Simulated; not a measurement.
Here is the system:

Starting cell, SiO2 (space group Pbcn):

```xyz
12
Lattice="4.0467 0.0000 0.0000 0.0000 4.9991 0.0000 0.0000 0.0000 4.4623" Properties=species:S:1:pos:R:3 pbc="T T T"
Si     2.0233     1.7382     3.3467
Si     2.0233     3.2609     1.1156
Si     0.0000     0.7614     1.1156
Si     0.0000     4.2377     3.3467
O      1.0855     3.0852     2.5900
O      2.9611     1.9139     1.8723
O      0.9378     4.4134     0.3588
O      3.1089     0.5856     4.1034
O      3.1089     4.4134     1.8723
O      0.9378     0.5856     2.5900
O      2.9611     3.0852     4.1034
O      1.0855     1.9139     0.3588
```

The atoms are displaced by Q × the pattern below (from a DFPT mode at Γ, largest move 1; Q in Å), at fixed cell.

```json
[
 {"atom": "Si1", "x": "0.163", "y": "0.000", "z": "-0.449"},
 {"atom": "Si2", "x": "0.163", "y": "0.000", "z": "-0.449"},
 {"atom": "Si3", "x": "-0.163", "y": "0.000", "z": "-0.449"},
 {"atom": "Si4", "x": "-0.163", "y": "0.000", "z": "-0.449"},
 {"atom": "O5", "x": "0.633", "y": "-0.666", "z": "0.394"},
 {"atom": "O6", "x": "0.633", "y": "-0.666", "z": "0.394"},
 {"atom": "O7", "x": "-0.633", "y": "0.666", "z": "0.394"},
 {"atom": "O8", "x": "-0.633", "y": "0.666", "z": "0.394"},
 {"atom": "O9", "x": "-0.633", "y": "-0.666", "z": "0.394"},
 {"atom": "O10", "x": "-0.633", "y": "-0.666", "z": "0.394"},
 {"atom": "O11", "x": "0.633", "y": "0.666", "z": "0.394"},
 {"atom": "O12", "x": "0.633", "y": "0.666", "z": "0.394"}
]
```

All values below come from LDA (plane waves to 420 eV, PAW, scalar-relativistic). k mesh 7×6×6 (Γ-centred), Fermi-Dirac smearing 0.05 eV. E stands for the smeared free energy. SiO2 was relaxed with its symmetry unable to fall. This structure, from the Materials Project, is the α-PbO2-type high-pressure form of SiO2 (seifertite), with each Si bonded to six O; here it is relaxed at zero pressure. The zero of ΔE is the undisplaced structure.

The scan covers Q from -0.180 to 0.180 Å in 13 points.

Problem. Is the energy the same for equal positive and negative displacements?

Solution. Even: the same for both signs.

Problem. Which space group does the distorted structure have?

Solution. Pca2_1 (No. 29), lowered from Pbcn.

Problem. What is the energy change at Q = 0.180 Å?

Solution. 2466 meV/cell.

Problem. What harmonic wavenumber does the curvature at Q = 0 give?

Solution. 511 cm⁻¹.

(A displaced cell: forces are minus the slopes of the energy, force constants its curvatures, and phonons follow from these.)
